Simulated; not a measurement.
Hf2F2N:
```
CELL_PARAMETERS angstrom
      3.26581     0.00000     0.00000
     -1.63291     2.82828     0.00000
      0.00000     0.00000    36.00000
ATOMIC_POSITIONS crystal
  F  0.33333 0.66667 0.43097
  Hf 0.66667 0.33333 0.46822
  N  0.00000 0.00000 0.50000
  Hf 0.33333 0.66667 0.53178
  F  0.66667 0.33333 0.56903
```
Free-standing layer in the xy plane with vacuum along z and no interaction between images.

Relaxed with PBE. Special points in fractions of this cell's reciprocal vectors: Γ (0.000, 0.000, 0.000); M (0.500, 0.000, 0.000); K (0.333, 0.333, 0.000).

**Question.** List the band energies nearest the Fermi level at these points for PBE with spin–orbit coupling (plane waves, PAW).

**Answer.** In eV from the Fermi level; about four levels below and three above (degenerate sets whole), none deeper than 8.9 eV; points with the same levels are listed once.

```tsv
k	below	above
Γ	-0.51 -0.51 -0.07 -0.07	0.53 0.53 0.86 0.86
M	-5.72 -5.72 -3.00 -3.00	1.71 1.71 2.21 2.21
K	-0.14 -0.14 -0.02 -0.02	2.39 2.39 3.10 3.10
```

Space group P-3m1 (M2XT2 MXene (fcc sites)-type). The layer was typed in or built on a layer type; whether it exists free-standing was not checked. The cell was relaxed with PBE under the symmetry of its start; its stability against distortions is not shown here. The workflow began spin-polarised and lost its moments.

Potentials: the later of the program's two PAW sets.
